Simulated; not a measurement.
Density of states of a Ga4Sn6BiSb4Au cell (elements on a fcc lattice, relaxed), per eV and atom, broadened by Gaussian smearing of width 0.1 eV and averaged over bins of 0.4 eV, from 8 eV under the Fermi level at most up to where the solved bands end.

The calculation used DFT r2SCAN, scalar-relativistic, plane waves, PAW.

Plane waves to 500 eV, a k mesh through Γ of 4×4×4 on the computed 16-atom cell and Gaussian smearing (0.10 eV); no spin polarisation.

```yaml
crystal:
  lattice:
    - [-4.90281, 5.22020, -4.64572]
    - [4.84102, 5.24550, 4.73281]
    - [4.59160, -5.30729, -4.42160]
  atoms:
    - { symbol: Ga, position: [0.17192, 0.00908, 0.68250] }
    - { symbol: Ga, position: [0.67884, 0.53226, 0.71291] }
    - { symbol: Ga, position: [0.71260, 0.62661, 0.46517] }
    - { symbol: Ga, position: [0.19315, 0.45609, 0.22729] }
    - { symbol: Sn, position: [0.92089, 0.15089, 0.63056] }
    - { symbol: Sn, position: [0.34123, 0.24126, 0.58523] }
    - { symbol: Sn, position: [0.46813, 0.72460, 0.64694] }
    - { symbol: Sn, position: [0.07637, 0.63693, 0.57403] }
    - { symbol: Sn, position: [0.97055, 0.68616, 0.13010] }
    - { symbol: Sn, position: [0.59459, 0.63722, 0.10734] }
    - { symbol: Sb, position: [0.61537, 0.09763, 0.70374] }
    - { symbol: Sb, position: [0.71871, 0.03062, 0.19057] }
    - { symbol: Sb, position: [0.07672, 0.07187, 0.13546] }
    - { symbol: Sb, position: [0.18376, 0.56176, 0.93606] }
    - { symbol: Au, position: [0.83404, 0.34655, 0.13926] }
    - { symbol: Bi, position: [0.44048, 0.19864, 0.12546] }
```

```tsv
E − E_F (eV)	total	Sn 5p	Sb 5p	Au 5d	Ga 4p
-7.85	0.224	0.023	0.021	0.007	0.023
-7.45	0.224	0.022	0.024	0.011	0.025
-7.05	0.315	0.034	0.035	0.018	0.032
-6.65	0.286	0.036	0.028	0.024	0.026
-6.25	0.282	0.038	0.032	0.034	0.023
-5.85	0.249	0.033	0.027	0.052	0.018
-5.45	0.376	0.053	0.040	0.134	0.023
-5.05	0.746	0.075	0.074	0.461	0.031
-4.65	0.780	0.070	0.079	0.459	0.035
-4.25	0.415	0.071	0.079	0.096	0.035
-3.85	0.345	0.080	0.085	0.040	0.034
-3.45	0.406	0.114	0.123	0.033	0.050
-3.05	0.451	0.137	0.152	0.025	0.055
-2.65	0.505	0.153	0.172	0.020	0.067
-2.25	0.597	0.185	0.199	0.017	0.084
-1.85	0.594	0.187	0.189	0.013	0.092
-1.45	0.557	0.173	0.168	0.010	0.094
-1.05	0.522	0.171	0.145	0.007	0.088
-0.65	0.537	0.166	0.137	0.007	0.096
-0.25	0.394	0.118	0.099	0.005	0.071
0.15	0.347	0.110	0.078	0.007	0.064
0.55	0.328	0.103	0.068	0.004	0.060
```

The columns after the total are the largest Löwdin projections on the valence shells of the potentials, so they needn't add up, and the weight of a shell that a potential lacks goes to other orbitals. The cell has no gap on the mesh.

The relaxation stopped before its thresholds.

Spin-orbit coupling is left out, which matters for the bands of heavy elements.

Cost: 2 runs of about 95 core-minutes in all (earlier runs that led there not counted), on Intel Xeon Processor @ 2.50GHz (Skylake/Cascade Lake) (shared hosts).